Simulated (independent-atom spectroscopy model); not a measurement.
Simulated: specular X-ray reflectivity by Parratt recursion with Névot-Croce roughness and Henke factors; no beam divergence or background; θ is the grazing angle of incidence, not 2θ. Photon energy 8047.8 eV (λ = 1.5406 Å).

Q: A film of B₄C lies on MgO (density 3.58 g/cm³, roughness 0.27 nm). What thickness, density and surface roughness give this curve?

(θ (°), log₁₀ R): (0.070, 0.00), (0.090, 0.00), (0.110, 0.00), (0.130, 0.00), (0.150, 0.00), (0.170, 0.00), (0.190, 0.00), (0.210, 0.00), (0.230, -0.01), (0.250, -0.02), (0.270, -0.11), (0.290, -0.75), (0.310, -0.91), (0.330, -1.74), (0.350, -2.26), (0.370, -1.54), (0.390, -1.62), (0.410, -2.24), (0.430, -3.17), (0.450, -2.17), (0.470, -2.04), (0.490, -2.35), (0.510, -3.37), (0.530, -2.98), (0.550, -2.49), (0.570, -2.50), (0.590, -2.93), (0.610, -4.22), (0.630, -3.17), (0.650, -2.82), (0.670, -2.90), (0.690, -3.40), (0.710, -4.69), (0.730, -3.42), (0.750, -3.13), (0.770, -3.23), (0.790, -3.79), (0.810, -5.08), (0.830, -3.70), (0.850, -3.42), (0.870, -3.53), (0.890, -4.09), (0.910, -5.54), (0.930, -3.97), (0.950, -3.69), (0.970, -3.79), (0.990, -4.34), (1.010, -6.01), (1.030, -4.25), (1.050, -3.94)

A: The curve was made with thickness 42.7 nm, density 2.51 g/cm³ and roughness 0.85 nm. In a fit the fringe spacing fixes the thickness, the fringe contrast the density (the film is lighter than the substrate, whose critical angle can dominate), and the decay at high angle the roughness. Three successive clear minima on this grid, from 0.81° to 1.01°, give λ/(2Δsin θ) ≈ 44 nm without a refraction correction.
